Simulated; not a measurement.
## Data sheet: Sn3Ge (DFT)

Sn3Ge:
Space group P-4m2 (No. 115); a = b = 4.4724 Å, c = 6.3467 Å, α = β = γ = 90.00°

| atom | site | symmetry | x | y | z |
|---|---|---|---|---|---|
| Ge | 1a | -4m2 | 0.0000 | 0.0000 | 0.0000 |
| Sn | 2g | 2mm. | 0.5000 | 0.0000 | 0.2338 |
| Sn | 1c | -4m2 | 0.5000 | 0.5000 | 0.5000 |

Space group P-4m2 (No. 115); conventional cell a = 4.472 Å, b = 4.472 Å, c = 6.347 Å, α = 90.00°, β = 90.00°, γ = 90.00°.

Method: the unnamed program at the PBEsol level (PAW). Geometry: relaxed at this level of theory. Other levels are named where they apply.

**Cell and energy**

```yaml
volume_per_atom: 31.74 Å³
density: 5.61 g/cm³
Formation energy from the elements (no fitted shifts): 0.057 eV/atom
```

**Electronic structure**

```yaml
electronic_character: metallic (no gap)
Density of states at the Fermi level: 0.06 states/eV per atom (mean over ±0.08 eV)
Gap with spin–orbit coupling: none (metallic)
```

**Mechanics**

```yaml
Bulk modulus (Birch–Murnaghan fit): 46.3 GPa
Pressure derivative B′: 4.8
```

**Phonons**

```yaml
highest_zone_centre_frequency: 209 cm⁻¹
zone_centre_stability: no imaginary mode at Γ
```

The start of the workflow was typed in or built on a structure type; neither database checked (COD, Materials Project) lists it. Whether it is the stable phase at ambient conditions was not checked. The cell was relaxed with PBEsol under the symmetry of its start. As this level gives no gap, phonon frequencies hold no LO–TO term and depend on the k-mesh and smearing (Fermi–Dirac, 0.1 eV here). The references are the lowest solids computed at this level, not always the standard phases. Spin–orbit coupling is left out wherever it is not named.

Potentials: the earlier of the program's two PAW sets. The files were generated under PBE; for other functionals the program regenerates the frozen cores, and for LDA and PBEsol the local potential too.
